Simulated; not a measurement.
Starting cell, NaNbO3 (cubic perovskite):

```xyz
10
Lattice="7.8291 0.0000 0.0000 3.9146 3.9146 0.0000 3.9146 0.0000 3.9146" Properties=species:S:1:pos:R:3 pbc="T T T"
Na     0.0000     0.0000     0.0000
Na     3.9146     0.0000     0.0000
Nb     9.7864     1.9573     1.9573
Nb     5.8718     1.9573     1.9573
O      9.7864     1.9573     0.0000
O      5.8718     1.9573     0.0000
O      7.8291     1.9573     1.9573
O     11.7437     1.9573     1.9573
O      9.7864     0.0000     1.9573
O      5.8718     0.0000     1.9573
```

The atoms are displaced by Q × the pattern below (from a DFPT mode at R = (0.5, 0.5, 0.5), largest move 1; Q in Å), at fixed cell. It is one choice among 3 degenerate patterns. (q is in reciprocal vectors of the primitive cell; the cell shown is doubled to hold the pattern.)

```csv
atom,x,y,z
O5,0.000,-1.000,0.000
O6,0.000,1.000,0.000
O9,0.000,0.000,1.000
O10,0.000,0.000,-1.000
```

Atoms not listed stay in place.

Calculation: LDA (plane waves to 420 eV, PAW, scalar-relativistic). k mesh 9×9×9 (Γ-centred), Fermi-Dirac smearing 0.05 eV. NaNbO3 is run without spin polarisation. NaNbO3 was relaxed with its symmetry unable to fall. This is a high-temperature form of NaNbO3.

At one point of the scan the forces (eV/Å) are:

```
atom     Fx      Fy      Fz
----  -----  ------  ------
Na1   0.000   0.000   0.000
Na2   0.000   0.000   0.000
Nb3   0.000   0.000   0.000
Nb4   0.000   0.000   0.000
O5    0.000  -0.148   0.000
O6    0.000   0.148   0.000
O7    0.000   0.000   0.000
O8    0.000   0.000   0.000
O9    0.000   0.000   0.148
O10   0.000   0.000  -0.148
```

**Question.** Which point is it?
A) Q = -0.550 Å
B) Q = 0.220 Å
C) Q = -0.660 Å
D) Q = -0.440 Å

**Answer.** B, Q = 0.220 Å

(For displaced atoms, the force is minus the slope of the energy, and its curvature is a force constant, which sets phonon frequencies.)
